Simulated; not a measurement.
**Cs2ScAuF6: zone-centre modes**

Method: DFT PBE, scalar-relativistic, plane waves, PAW. The runs took a 420 eV cutoff, a Γ-centred 6×6×6 mesh and Gaussian smearing (0.05 eV). Spin–orbit coupling is left out, which can shift energies with elements as heavy as these. No spin polarisation.

Reference structure (relaxed at this level; it needn't be the usual structure):

```
Cs Sc Au F
1.0
     0.00000    4.59933    4.59933
     4.59933    0.00000    4.59933
     4.59933    4.59933    0.00000
Cs Sc Au F
2 1 1 6
Direct
  0.75000 0.75000 0.75000
  0.25000 0.25000 0.25000
  0.00000 0.00000 0.00000
  0.50000 0.50000 0.50000
  0.77828 0.22172 0.22172
  0.22172 0.22172 0.77828
  0.22172 0.77828 0.77828
  0.22172 0.77828 0.22172
  0.77828 0.22172 0.77828
  0.77828 0.77828 0.22172
```

Harmonic modes by finite displacements of 0.02 Å, without the LO–TO term.

At this geometry, is the structure stable against these modes?

Yes: no mode is imaginary beyond 10 cm⁻¹, and only the three translations lie near zero.

List the wavenumbers in cm⁻¹.

0, 0, 0, 52, 52, 52, 55, 55, 55, 59, 59, 59, 79, 79, 79, 124, 124, 124, 202, 202, 202, 234, 234, 234, 278, 278, 392, 392, 392, 479.

Cost: 1 run of about 3.9 core-minutes, on Arm Neoverse V1 (shared hosts).